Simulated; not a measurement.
TaAs (I4_1md) was relaxed and computed twice (plane waves, PAW), once with LDA and once with PBEsol.

|  | run 1 | run 2 |
|---|---|---|
| cell | a = b = 3.4052 Å, c = 11.5105 Å, α = β = γ = 90.00° | a = b = 3.429 Å, c = 11.584 Å, α = β = γ = 90.00° |
| ΔH_f (eV/atom) | -0.63 | -0.61 |
| B₀ by P(V) fit (GPa) | 197 | 189 |

Task: Which run used which functional?

Result: Run 1 is LDA, run 2 is PBEsol.

All cells were relaxed under the symmetry of their starts (and spin orders); stability against distortions was not tested throughout. Rows with no word on spin ran without spin polarisation. Scalar-relativistic: spin–orbit coupling is off unless named, which matters more the heavier the elements.

Potentials: the earlier of the program's two PAW sets. The files were generated under PBE; for other functionals the program regenerates the frozen cores, and for LDA and PBEsol the local potential too.

The program is a plane-wave DFT code.

Formation energies count from the lowest solids of the elements computed at the same level, not from gases.
